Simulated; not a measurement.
Simulated powder pattern, Co Kα, λ = 1.79026 Å (kinematic, ideal powder, no thermal factors, no anomalous dispersion; the 30 strongest lines at most, above 1 %, up to 2θ = 90°):

```json
[
 {"2θ (°)": "15.53", "d (Å)": "6.627", "I/Imax (%)": "6.3"},
 {"2θ (°)": "17.95", "d (Å)": "5.739", "I/Imax (%)": "24"},
 {"2θ (°)": "25.49", "d (Å)": "4.058", "I/Imax (%)": "72"},
 {"2θ (°)": "29.98", "d (Å)": "3.461", "I/Imax (%)": "4.9"},
 {"2θ (°)": "31.35", "d (Å)": "3.313", "I/Imax (%)": "33"},
 {"2θ (°)": "36.35", "d (Å)": "2.869", "I/Imax (%)": "100"},
 {"2θ (°)": "39.75", "d (Å)": "2.633", "I/Imax (%)": "2.8"},
 {"2θ (°)": "40.82", "d (Å)": "2.567", "I/Imax (%)": "13"},
 {"2θ (°)": "44.92", "d (Å)": "2.343", "I/Imax (%)": "34"},
 {"2θ (°)": "47.81", "d (Å)": "2.209", "I/Imax (%)": "1.9"},
 {"2θ (°)": "52.36", "d (Å)": "2.029", "I/Imax (%)": "71"},
 {"2θ (°)": "54.95", "d (Å)": "1.940", "I/Imax (%)": "1.9"},
 {"2θ (°)": "55.80", "d (Å)": "1.913", "I/Imax (%)": "6.6"},
 {"2θ (°)": "59.11", "d (Å)": "1.815", "I/Imax (%)": "15"},
 {"2θ (°)": "62.30", "d (Å)": "1.730", "I/Imax (%)": "13"},
 {"2θ (°)": "65.41", "d (Å)": "1.657", "I/Imax (%)": "25"},
 {"2θ (°)": "67.69", "d (Å)": "1.607", "I/Imax (%)": "1.2"},
 {"2θ (°)": "68.44", "d (Å)": "1.592", "I/Imax (%)": "3.0"},
 {"2θ (°)": "71.41", "d (Å)": "1.534", "I/Imax (%)": "18"},
 {"2θ (°)": "73.60", "d (Å)": "1.494", "I/Imax (%)": "1.7"},
 {"2θ (°)": "77.20", "d (Å)": "1.435", "I/Imax (%)": "12"},
 {"2θ (°)": "80.05", "d (Å)": "1.392", "I/Imax (%)": "3.9"},
 {"2θ (°)": "82.87", "d (Å)": "1.353", "I/Imax (%)": "9.2"},
 {"2θ (°)": "85.67", "d (Å)": "1.317", "I/Imax (%)": "5.8"},
 {"2θ (°)": "88.46", "d (Å)": "1.283", "I/Imax (%)": "35"}
]
```

The pattern belongs to a structure relaxed with PBE (plane waves, PAW).

Task: Which compound is it?
A) Cs, bcc (W type)
B) Cs2AgBiBr6, Fm-3m (Bi on 4a, Ag on 4b, Cs on 8c, Br on 24e)
C) Cr, bcc (W type)
D) Bi, A7 (α-As type)

Result: B, Cs2AgBiBr6, Fm-3m (Bi on 4a, Ag on 4b, Cs on 8c, Br on 24e)

Task: Give the lattice parameters.

Result: a = 11.478 Å.

The cell was relaxed with PBE under the symmetry of its start; phonons show weakly imaginary modes. The run is not spin-polarised. Spin–orbit coupling is left out wherever it is not named.

Potentials: the later of the program's two PAW sets.
